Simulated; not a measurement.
Crystals of one space group, with the same sites and like axis ratios (Fm-3m), relaxed and computed with PBE in a plane-wave PAW code.

| crystal | a (Å) | ΔH_f (eV/atom) | B₀ by P(V) fit (GPa) | spin order and moments (μB) |
|---|---|---|---|---|
| V3Si | 5.924 | -0.30 | 189 | ferrimagnetic; net 0.11 per atom; largest site about 0.3 |
| V3Ge | ? | ? | ? | ? |
| Zr3Ge | 6.883 | -0.18 | 104 | not spin-polarised |
| GeMo3 | 6.273 | 0.11 | 228 | not spin-polarised |
| GePd3 | 6.243 | -0.30 | 159 | not spin-polarised |
| Ta3Ge | 6.529 | 0.10 | 178 | not spin-polarised |
| GeW3 | 6.320 | 0.38 | 247 | not spin-polarised |

Some entries are withheld; supply them.


- V3Ge, a (Å): 6.010
- V3Ge, ΔH_f (eV/atom): -0.17
- V3Ge, B₀ by P(V) fit (GPa): 176
- V3Ge, spin order and moments (μB): ferrimagnetic; net 0.26 per atom; largest site about 0.6

Spin orders computed, not proven ground states: V3Si, Fm-3m (Si on 4a, V on 4b, V on 8c) ferrimagnetic; V3Ge, Fm-3m (Ge on 4a, V on 4b, V on 8c) ferrimagnetic. Constructed cells (a structure type filled with these elements, in neither database checked): V3Si, Fm-3m (Si on 4a, V on 4b, V on 8c); V3Ge, Fm-3m (Ge on 4a, V on 4b, V on 8c); Zr3Ge, Fm-3m (Ge on 4a, Zr on 4b, Zr on 8c); GeMo3, Fm-3m (Ge on 4a, Mo on 4b, Mo on 8c); GePd3, Fm-3m (Ge on 4a, Pd on 4b, Pd on 8c); Ta3Ge, Fm-3m (Ge on 4a, Ta on 4b, Ta on 8c); GeW3, Fm-3m (Ge on 4a, W on 4b, W on 8c). All cells were relaxed under the symmetry of their starts (and spin orders); stability against distortions was not tested throughout. Rows with no word on spin ran without spin polarisation. Scalar-relativistic: spin–orbit coupling is off unless named, which matters more the heavier the elements.

Potentials: the later of the program's two PAW sets.

Formation energies count from the lowest solids of the elements computed at the same level, not from gases.
